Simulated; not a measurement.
# Ba5LiNb4O15: 137Ba nuclear quadrupole resonance

Cell: a structure deposited in the COD, ions relaxed with PBE at fixed cell.

```cif
data_Ba5LiNb4O15
_symmetry_space_group_name_H-M 'R-3m:H'
_symmetry_Int_Tables_number 166
_cell_length_a 5.8012
_cell_length_b 5.8012
_cell_length_c 35.6750
_cell_angle_alpha 90.000
_cell_angle_beta 90.000
_cell_angle_gamma 120.000
loop_
_atom_site_label
_atom_site_type_symbol
_atom_site_symmetry_multiplicity
_atom_site_Wyckoff_symbol
_atom_site_fract_x
_atom_site_fract_y
_atom_site_fract_z
Ba1 Ba 6 c 0.0000 0.0000 0.6977
Ba3 Ba 6 c 0.0000 0.0000 0.0964
Ba5 Ba 3 b 0.0000 0.0000 0.5000
Li Li 3 a 0.0000 0.0000 0.0000
Nb7 Nb 6 c 0.0000 0.0000 0.3977
Nb9 Nb 6 c 0.0000 0.0000 0.8002
O11 O 18 h 0.8395 0.6791 0.3699
O17 O 18 h 0.1681 0.8319 0.4355
O23 O 9 d 0.8333 0.6667 0.1667
```

One atom of each set is listed; the run and its k-mesh use a cell of 25 atoms with edges of 12.35, 12.35, 12.35 Å.

Level of theory: DFT, PBE, plane waves and PAW, scalar-relativistic, 420 eV cutoff, Γ-centred 7×7×7 k-points, Fermi–Dirac smearing 0.05 eV.

137Ba: I = 3/2, Q = 236.0 mb (year-2017 value). Static lattice, zero field.

Sites with a gradient: Ba1 (2 atoms; 12 O at 2.90–3.03 Å); Ba3 (2 atoms; 12 O at 2.75–3.01 Å); Ba5 (1 atom; 12 O at 2.86–2.90 Å).

Q: The simulated spectrum has lines at 4.46, 7.36, 8.46 MHz. Sort them into the sets that belong together, and say which site each set most likely comes from.

A: For I = 3/2 there is one line, ν = (|C_Q|/2)(1 + η²/3)^½. Ba1: 8.46 MHz (|C_Q| = 16.9 MHz, η = 0.00). Ba3: 4.46 MHz (|C_Q| = 8.92 MHz, η = 0.00). Ba5: 7.36 MHz (|C_Q| = 14.7 MHz, η = 0.00).

The sites follow from the calculation. An axis of threefold or higher order runs through Ba3, Ba5 and Ba1, so V_zz lies along it and η is zero.

The run finds no gap above 0.1 eV (a metal, or nearly one), so the gradients can move by 10 % or more with the k-mesh. Without spin–orbit coupling (the program notes it for Ba) the gradients can shift by some per cent, and by up to a factor of two, as the program warns. Semilocal functionals can leave a metal where correlation in the d or f shell opens a gap in the real compound, and that would change the values at and beside Nb.

The relaxation (7 steps) took 12 min of wall time (24 min of CPU time) and 1.9 GiB at its peak, on 2 threads of Arm Neoverse N1 (aarch64; 56 cores open to the job, memory cap 5.0 GiB, no GPU), a shared host with a load of 0.9 a core.
